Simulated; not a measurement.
The following input was run with an electronic-structure code.

```yaml
crystal:
  lattice:
    - [3.2776594218, 0.0, 0.0]
    - [0.0, 3.3267859944, 0.0]
    - [0.0, 0.0, 3.2776594218]
  atoms:
    - { symbol: Hf, position: [0.5, 0.5, 0.5] }
    - { symbol: Zn, position: [0.0, 0.0, 0.0] }
basis:
  ecutwfc: 420
kpoints:
  mp_grid: { grid: [12, 12, 12] }
hamiltonian:
  xc: pbesol
scf:
  occupations: { method: gaussian, width: 0.1 }
output:
  forces: true
  stress: true
  eigenvalues: true
  populations: true
```

Launched with
```bash
dft run input.yaml --threads 1 --pin off --max-ram 1331MiB --backend cpu --events-out ev --progress --plain --runs-dir out
```

The calculation used an electronic-structure code, DFT PBEsol, scalar-relativistic, plane waves, PAW.

Abridged output:

```
Pseudopotentials: kind: paw
Pseudopotential: Hf, paw, valence charge 26, recommended cutoff 420 eV (normal)
Pseudopotential: Zn, paw, valence charge 12, recommended cutoff 420 eV (normal)
Functional definition: PBEsol
Crystal: 2 atoms, lattice volume = 35.740 Å³
Basis set: ecut = 420 eV, 739 PW (Γ), exchange–correlation on 48×48×48 points (8 copies of the dense FFT grid, shifted against one another)
Bands: 23, of which v1, the nominal top of the filled ones, is band 19 counted from 1 (18 counted from 0)
Symmetry: 16 space group operations
Space group: P4/mmm (ITA 123), of the structure as read, at distance tolerance 3.3e-5 Å
k-points: 196 of 1728
Initial density: superposition of atomic densities (neutral atoms: chi_scale 0, normalization atom), corrected by the library's trained network
Initial wavefunctions: pseudopotential atomic-orbital guess
Functional: x = pbesol(κ = 0.804, μ = 0.12345679), c = pbesol(β = 0.046)
SCF iter   1: F=—  HF=-18879.350065 eV  |F-HF|=—  |Δ(HF+E_count)|=         —  Δρ=2.46e-3  dr2=2.05e-3  ethr=1.77e-3  ⟨swp⟩=5.6  Hψ=18018  notcnv=0
SCF iter   2: F=—  HF=-18879.349919 eV  |F-HF|=—  |Δ(HF+E_count)|=   1.46e-4  Δρ=1.59e-3  dr2=4.55e-4  ethr=5.39e-6  ⟨swp⟩=2.2  Hψ=8118  notcnv=0
SCF iter   3: F=—  HF=-18879.349813 eV  |F-HF|=—  |Δ(HF+E_count)|=   1.05e-4  Δρ=8.70e-4  dr2=2.63e-4  ethr=1.20e-6  ⟨swp⟩=2.0  Hψ=5767  notcnv=0
SCF iter   4: F=—  HF=-18879.349786 eV  |F-HF|=—  |Δ(HF+E_count)|=   2.76e-5  Δρ=3.99e-4  dr2=5.75e-5  ethr=6.91e-7  ⟨swp⟩=1.8  Hψ=4826  notcnv=0
SCF iter   5: F=—  HF=-18879.349755 eV  |F-HF|=—  |Δ(HF+E_count)|=   3.09e-5  Δρ=1.10e-4  dr2=5.44e-6  ethr=1.51e-7  ⟨swp⟩=2.0  Hψ=7342  notcnv=0
SCF iter   6: F=—  HF=-18879.349754 eV  |F-HF|=—  |Δ(HF+E_count)|=   8.51e-7  Δρ=5.32e-5  dr2=5.72e-7  ethr=1.43e-8  ⟨swp⟩=2.6  Hψ=7660  notcnv=0
SCF iter   7: F=-18879.349754 eV  HF=-18879.349754 eV  |F-HF|=2.03e-8  |Δ(HF+E_count)|=   1.43e-7  Δρ=1.04e-5  dr2=2.44e-8  ethr=2.63e-10  ⟨swp⟩=4.7  Hψ=22313  notcnv=0
SCF 1 converged in 7 iterations: F = -18879.349754 eV  dr2 = 2.44e-8
SCF converged after 7 iterations
Free energy (F): -18879.349754 eV
Harris-Foulkes:  -18879.349754 eV  (|F-HF|=2.03e-8)
Internal energy: -18879.347433 eV  (E = F + TS)
E sigma→0 (E₀):  -18879.348593 eV
Entropy (-TS):   -0.002321 eV (-1.160 meV/atom)
Fermi energy:    16.943034 eV
--- Per-component energies (eV) ---
  E_band       = 79.588276
  E_kinetic    = 554.837055
  E_local      = -6641.564469  (includes V_loc(G=0)·N_el)
  E_nonlocal   = -630.478774
  E_hartree    = 3040.392441
  E_xc         = -434.566275
  E_vxc        = -319.968816  (∫ρ·V_xc dr)
  E_paw        = -8590.973146  (= ΣΔE_a)
  E_vpaw       = 1035.981263  (= ΣTr[D̂ρ^β])
  E_aug_tail   = -0.000365  (compensation charges beyond the density's cutoff)
  E_ewald      = -6179.042346
  E_core_change = 2.048447  (= ΣΔE_core)
  E_smearing   = -0.002321  (= −TS)
--- Forces (eV/Å), atoms counted from 1 ---
  atom   1  Hf     0.00000000     0.00000000     0.00000000
  atom   2  Zn     0.00000000     0.00000000     0.00000000
--- Stress (GPa, compression-positive) ---
       -3.870070       0.000000       0.000000
        0.000000      -4.470928       0.000000
        0.000000       0.000000      -3.870070
  P = ⅓ Tr σ = -4.0704 GPa (-40.704 kbar)
--- Band table (eV; the first three rows and the last of 196) ---
  k-point 0: bands = ["-45.0695", "-13.6226", "-13.5880", "-13.5880", "4.9539", "4.9546", "4.9546", "4.9546", "4.9737", "4.9800", "4.9800", "8.0670", "9.5271", "9.5280", "9.8902", "9.8902", "9.9047", "16.1555", "16.1632", "21.0849", "21.0849", "21.1977", "22.1216"]
  k-point 1: bands = ["-45.0686", "-13.6207", "-13.6106", "-13.5861", "4.9535", "4.9539", "4.9546", "4.9553", "4.9743", "4.9775", "4.9806", "8.1950", "9.5387", "9.5513", "9.8867", "9.8940", "9.9010", "16.1584", "16.1812", "20.4178", "20.6026", "21.0900", "22.0034"]
  k-point 2: bands = ["-45.0662", "-13.6718", "-13.6156", "-13.5810", "4.9507", "4.9520", "4.9564", "4.9569", "4.9708", "4.9763", "4.9827", "8.5688", "9.5697", "9.6168", "9.8772", "9.8911", "9.9043", "16.0443", "16.2335", "19.5260", "19.7399", "21.1040", "21.2141"]
  k-point 195: bands = ["-45.0329", "-13.8378", "-13.8378", "-13.8263", "4.9257", "4.9642", "4.9645", "4.9645", "4.9758", "4.9758", "4.9770", "9.7036", "9.7111", "9.7111", "10.1300", "10.1436", "14.1068", "14.1420", "14.1420", "17.4661", "22.3685", "22.4194", "22.4194"]
--- Löwdin populations: 2 sites ---
  site symbol q [e]
     0     Hf     26.5605
     1     Zn     10.9326
  spilling = 0.013338 (of n_electrons = 38.000000)
```

The calculation finished and met its thresholds.

Spin–orbit coupling is left out, which can shift energies with elements as heavy as these.

Run time: the PBEsol single point behind this (2 atoms in its input) took 6.8 s of wall time on one thread (processor not recorded). The program was a development build.
